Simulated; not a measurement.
Input file for the program:

Input:
```yaml
crystal:
  lattice:
    - [-3.3204947505, 5.5991316858, 2.9675224609]
    - [3.3204947505, -5.5991316858, 2.9675224609]
    - [3.3204947505, 5.5991316858, -2.9675224609]
  atoms:
    - { symbol: Se, position: [0.8896093749, 0.8115245426, 0.7011339175] }
    - { symbol: Se, position: [0.3896093749, 0.6884754574, 0.0780848324] }
    - { symbol: Se, position: [0.6103906251, 0.3115245426, 0.9219151676] }
    - { symbol: Se, position: [0.1103906251, 0.1884754574, 0.2988660825] }
    - { symbol: Si, position: [0.75, 0.75, 0.0] }
    - { symbol: Si, position: [0.25, 0.25, 0.0] }
kpoints:
  mp_grid: { grid: [6, 6, 6] }
basis: { xc_grid: 2 }
hamiltonian:
  xc: pbe
  pseudopotentials: { kind: paw }
scf:
  occupations: { method: gaussian, width: 0.01 }
relax:
  f_tol: 0.01
  max_steps: 60
  cell: { stress_tol: 0.004 }
output: { eigenvalues: true }
```

Output (shortened):

```
Pseudopotential: Se, paw, valence charge 16
Pseudopotential: Si, paw, valence charge 4
Functional definition: PBE
Crystal: 6 atoms, lattice volume = 220.687 Å³
Basis set: ecut = 420 eV, 4293 PW (Γ), exchange–correlation on 96×96×96 points (8 copies of the dense FFT grid, shifted against one another)
Bands: 44, of which v1, the nominal top of the filled ones, is band 36 counted from 1 (35 counted from 0)
Symmetry: 8 space group operations
Space group: Ibam (ITA 72), of the structure as read, at distance tolerance 6.0e-5 Å
k-points: 46 of 216
SCF 1 converged in 7 iterations: F = -23150.691000 eV  dr2 = 4.52e-9
relax step   1: F+E_penalty+E_count = -23150.69100028 eV  Δ(F+E_penalty+E_count) = +0.000e0 eV  max|allowed force component| = 7.805e-3 eV/Å  Δτ_max = 0.0000 Å  P = +0.020 GPa  Ω = 220.687 Å³  (7 SCF iters, dr2 threshold 1.00e-7 eV, accepted)
Crystal: 6 atoms, lattice volume = 220.628 Å³
Basis set: ecut = 420 eV, 4285 PW (Γ), exchange–correlation on 96×96×96 points (8 copies of the dense FFT grid, shifted against one another)
SCF 2 converged in 5 iterations: F = -23150.691021 eV  dr2 = 1.11e-9
relax step   2: F+E_penalty+E_count = -23150.69102085 eV  Δ(F+E_penalty+E_count) = -2.057e-5 eV  max|allowed force component| = 2.155e-3 eV/Å  Δτ_max = 0.0011 Å  P = +0.001 GPa  Ω = 220.628 Å³  energy of the carried Pulay correction = +3.132e-6 eV  (5 SCF …
Crystal: 6 atoms, lattice volume = 220.706 Å³
SCF 3 converged in 5 iterations: F = -23150.691022 eV  dr2 = 1.11e-10
relax step   3: F+E_penalty+E_count = -23150.69102201 eV  Δ(F+E_penalty+E_count) = -1.153e-6 eV  max|allowed force component| = 2.611e-4 eV/Å  Δτ_max = 0.0005 Å  P = +0.003 GPa  Ω = 220.706 Å³  energy of the carried Pulay correction = -9.493e-7 eV  (5 SCF …
Crystal: 6 atoms, lattice volume = 220.753 Å³
SCF 4 converged in 6 iterations: F = -23150.691028 eV  dr2 = 4.96e-11
relax step   4: F+E_penalty+E_count = -23150.69102849 eV  Δ(F+E_penalty+E_count) = -6.486e-6 eV  max|allowed force component| = 1.348e-4 eV/Å  Δτ_max = 0.0019 Å  P = +0.002 GPa  Ω = 220.753 Å³  energy of the carried Pulay correction = -3.404e-6 eV  (6 SCF …
Crystal: 6 atoms, lattice volume = 220.860 Å³
SCF 5 converged in 7 iterations: F = -23150.691031 eV  dr2 = 3.22e-11
relax step   5: F+E_penalty+E_count = -23150.69103059 eV  Δ(F+E_penalty+E_count) = -2.094e-6 eV  max|allowed force component| = 7.224e-4 eV/Å  Δτ_max = 0.0037 Å  P = +0.001 GPa  Ω = 220.860 Å³  energy of the carried Pulay correction = -9.060e-6 eV  (7 SCF …
Crystal: 6 atoms, lattice volume = 220.897 Å³
SCF 6 converged in 5 iterations: F = -23150.691030 eV  dr2 = 4.34e-11
relax step   6: F+E_penalty+E_count = -23150.69102954 eV  Δ(F+E_penalty+E_count) = +1.051e-6 eV  max|allowed force component| = 5.670e-4 eV/Å  Δτ_max = 0.0002 Å  P = +0.001 GPa  Ω = 220.897 Å³  energy of the carried Pulay correction = -1.098e-5 eV  (5 SCF …
Crystal: 6 atoms, lattice volume = 221.074 Å³
SCF 7 converged in 8 iterations: F = -23150.691023 eV  dr2 = 1.26e-13
relax step   7: F+E_penalty+E_count = -23150.69102252 eV  Δ(F+E_penalty+E_count) = +7.012e-6 eV  max|allowed force component| = 1.469e-4 eV/Å  Δτ_max = 0.0007 Å  P = +0.000 GPa  Ω = 221.074 Å³  energy of the carried Pulay correction = -2.009e-5 eV  (8 SCF iters, accepted)
Crystal: 6 atoms, lattice volume = 221.074 Å³
SCF 8 converged in 8 iterations: F = -23150.691041 eV  dr2 = 2.08e-13
relax step   8: F+E_penalty+E_count = -23150.69104084 eV  Δ(F+E_penalty+E_count) = -1.831e-5 eV  max|allowed force component| = 1.468e-4 eV/Å  Δτ_max = 0.0000 Å  P = +0.000 GPa  Ω = 221.074 Å³  stress off target by 6.08e-4 GPa  SCF on the basis re-selected at …
SCF converged after 8 iterations
Free energy (F): -23150.691041 eV
Harris-Foulkes:  -23150.691041 eV  (|F-HF|=7.28e-12)
Internal energy: -23150.691041 eV  (E = F + TS)
E sigma→0 (E₀):  -23150.691041 eV
Fermi energy:    3.273382 eV
--- Per-component energies (eV) ---
  E_band       = -1888.026782
  E_kinetic    = 555.323479
  E_local      = -12902.554262  (includes V_loc(G=0)·N_el)
  E_nonlocal   = -2333.718780
  E_hartree    = 6203.109640
  E_xc         = -526.636437
  E_vxc        = -485.104062  (∫ρ·V_xc dr)
  E_paw        = -8669.920691  (= ΣΔE_a)
  E_vpaw       = 871.809900  (= ΣTr[D̂ρ^β])
  E_aug_tail   = -0.002324  (compensation charges beyond the density's cutoff)
  E_ewald      = -5476.291665
  E_smearing   =  0.000000  (= −TS)
  E_closure    =  0.000000  (closes the sum)
  Σ components = -23150.691041   (vs F -23150.691041, Δ=0.00e0)
--- Forces (eV/Å), atoms counted from 1 ---
  atom   1  Se     0.00004012     0.00014680     0.00000000
  atom   2  Se    -0.00004012     0.00014680     0.00000000
  atom   3  Se     0.00004012    -0.00014680     0.00000000
  atom   4  Se    -0.00004012    -0.00014680     0.00000000
  atom   5  Si     0.00000000     0.00000000     0.00000000
  atom   6  Si     0.00000000     0.00000000     0.00000000
  max |Σ_I F_I| component: 0.00e0 eV/Å
--- Stress (GPa, compression-positive) ---
        0.000608       0.000000       0.000000
        0.000000       0.000310       0.000000
        0.000000       0.000000      -0.000394
  P = ⅓ Tr σ = 0.0002 GPa (0.002 kbar)
--- Band table (eV; the first three rows and the last of 46) ---
  k-point 0: bands = ["-44.7219", "-44.7212", "-44.7212", "-44.7212", "-44.7164", "-44.7164", "-44.7155", "-44.7155", "-44.5922", "-44.5920", "-44.5920", "-44.5917", "-44.5550", "-44.5550", "-44.5548", "-44.5546", "-44.5300", "-44.5299", "-44.5294", …
  k-point 1: bands = ["-44.7219", "-44.7212", "-44.7212", "-44.7212", "-44.7164", "-44.7164", "-44.7155", "-44.7155", "-44.5922", "-44.5920", "-44.5920", "-44.5917", "-44.5550", "-44.5550", "-44.5548", "-44.5546", "-44.5300", "-44.5299", "-44.5294", …
  k-point 2: bands = ["-44.7219", "-44.7212", "-44.7212", "-44.7212", "-44.7164", "-44.7164", "-44.7155", "-44.7155", "-44.5922", "-44.5920", "-44.5920", "-44.5917", "-44.5550", "-44.5550", "-44.5548", "-44.5546", "-44.5300", "-44.5299", "-44.5294", …
  k-point 45: bands = ["-44.7220", "-44.7212", "-44.7212", "-44.7212", "-44.7164", "-44.7164", "-44.7155", "-44.7155", "-44.5922", "-44.5920", "-44.5919", "-44.5917", "-44.5550", "-44.5550", "-44.5548", "-44.5546", "-44.5300", "-44.5298", "-44.5294", …
--- Relaxed structure (7 steps of the walk, 7 accepted, 1 SCFs on fresh bases) ---
  F+E_penalty+E_count = -23150.69104084 eV   max|allowed force component| = 1.468e-4 eV/Å   (the final SCF, on the basis selected at the relaxed cell)
  cell:  # Å, volume = 221.0743 Å³
    - [-3.310889130079579, 5.627150088419684, 2.9665055211029614]
    - [3.310889130079579, -5.627150088419684, 2.9665055211029614]
    - [3.310889130079579, 5.627150088419684, -2.9665055211029614]
  atoms:
    - { symbol: Se, position: [0.8900512488681969, 0.8109695766230509, 0.7010208254912478] }
    - { symbol: Se, position: [0.3900512488681966, 0.6890304233769489, 0.0790816722451454] }
    - { symbol: Se, position: [0.6099487511318032, 0.3109695766230512, 0.9209183277548545] }
    - { symbol: Se, position: [0.10994875113180336, 0.18903042337694878, 0.2989791745087522] }
    - { symbol: Si, position: [0.75, 0.75, 0.0] }
    - { symbol: Si, position: [0.25, 0.25, 0.0] }
```

Cost: roughly 2.6 core-minutes on shared cores.

The PBE relaxation kept the symmetry of its start. A crystal of weakly bound chains computed without a dispersion correction: the cell and the soft elastic constants depend strongly on that. Spin–orbit coupling is left out wherever it is not named.

Potentials: the later of the program's two PAW sets.

The program is a plane-wave DFT code.
